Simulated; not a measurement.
# Computed properties of AlRh₃N

AlRh$_{3}$N:
```cif
data_AlNRh3
_chemical_formula_sum 'Al1 Rh3 N1'
_space_group_name_H-M_alt 'P 1'
_space_group_IT_number 1
_cell_length_a 4.01030
_cell_length_b 4.01030
_cell_length_c 4.01030
_cell_angle_alpha 90.000
_cell_angle_beta 90.000
_cell_angle_gamma 90.000
loop_
_space_group_symop_operation_xyz
  'x, y, z'
loop_
_atom_site_label
_atom_site_type_symbol
_atom_site_fract_x
_atom_site_fract_y
_atom_site_fract_z
_atom_site_occupancy
Al1 Al 0.00000 0.00000 0.00000 1
Rh1 Rh 0.00000 0.50000 0.50000 1
Rh2 Rh 0.50000 0.00000 0.50000 1
Rh3 Rh 0.50000 0.50000 0.00000 1
N1 N 0.50000 0.50000 0.50000 1
```
The run is spin-polarised, with small parallel moments on the three Rh atoms.

Space group Pm-3m (No. 221), anti-perovskite; conventional cell a = b = c = 4.0103 Å, α = β = γ = 90.00°.

Method: plane-wave PAW r²SCAN. Structure relaxed to zero pressure with the same functional. Other levels are named where they apply.

### Cell and energy

```
Quantity                                                      Result
-----------------------------------------------------  -------------
Volume per atom                                             12.90 Å³
Density                                                   9.00 g/cm³
Formation energy from the elements (no fitted shifts)  -0.16 eV/atom
```

### Electronic structure

```
Property                                                                     Value
------------------------------------  --------------------------------------------
Electronic character                                             metallic (no gap)
Density of states at the Fermi level  0.78 states/eV per atom (mean over ±0.08 eV)
```

### Magnetism

```
Item                       Value
--------------  ----------------
Magnetic order     ferromagnetic
Net moment      0.10 μB per atom
```

### Mechanics

```
Quantity                              Value
----------------------------------  -------
Bulk modulus (Birch–Murnaghan fit)  237 GPa
Pressure derivative B′                  4.8
```

### Charges

```
Property                              Result
-------------  -----------------------------
Bader charges  Al +1.54, Rh -0.18, N -1.02 e
```

The start of the workflow was typed in or built on a structure type; neither database checked (COD, Materials Project) lists it. Whether it is the stable phase at ambient conditions was not checked. The r²SCAN relaxation kept the symmetry of its start; its stability against distortions is not shown here. The final state is ferromagnetic, the only order run, not a proven ground state. The volume moved by 18 % from the start of the relaxation. Other orbital occupations within this spin state were not tried. No Hubbard U is applied. The references are the lowest solids computed at this level, not always the standard phases (solids in place of the gases). Scalar-relativistic: spin–orbit coupling is off unless named, which matters more the heavier the elements.

Potentials: the earlier of the program's two PAW sets. The files were generated under PBE; for other functionals the program regenerates the frozen cores, and for LDA and PBEsol the local potential too.
